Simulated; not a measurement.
The relaxed structure here is a generated cell of Sr: the first start was made by placing the elements on the sites of a structure type, and the end was not matched to a known phase here, so it may be hypothetical. Known forms of Sr include space group No. 225.

A relaxed structure of Sr. The numbers are results of r2SCAN (plane waves to 500 eV, PAW, scalar-relativistic), not measurements.

```xyz
8
Lattice="7.7395 0.0000 0.0000 0.0000 7.7395 0.0000 0.0000 0.0000 7.7395" Properties=species:S:1:pos:R:3 pbc="T T T"
Sr     1.1801     1.1801     1.1801
Sr     5.0499     2.6896     6.5594
Sr     6.5594     5.0499     2.6896
Sr     2.6896     6.5594     5.0499
Sr     6.5594     6.5594     6.5594
Sr     2.6896     5.0499     1.1801
Sr     1.1801     2.6896     5.0499
Sr     5.0499     1.1801     2.6896
```

Problem. Find the space group and the Wyckoff positions (tolerance 0.01 Å).

Solution. Space group Pa-3 (No. 205); a = 7.7395 Å, b = 7.7395 Å, c = 7.7395 Å, α = 90.00°, β = 90.00°, γ = 90.00°

```tsv
atom	site	symmetry	x	y	z
Sr	8c	.3.	0.1525	0.1525	0.1525
```

Problem. Give the shortest distances between elements (the closest pairs, up to four, under 3.6 Å).

Solution. There are none under 3.6 Å: the closest Sr–Sr pair is 4.09 Å apart.

```json
{
  "volume_per_atom": "57.95 Å³",
  "band_gap": "zero (metallic)",
  "Density of states at the Fermi level": "about 1.2 states/eV/atom (0.05 eV Fermi–Dirac broadening, 6×6×6 k-mesh)"
}
```

The run was done without spin polarisation.

The run could not lose the symmetry of its start: the end is stationary, and may be a saddle point rather than a minimum.
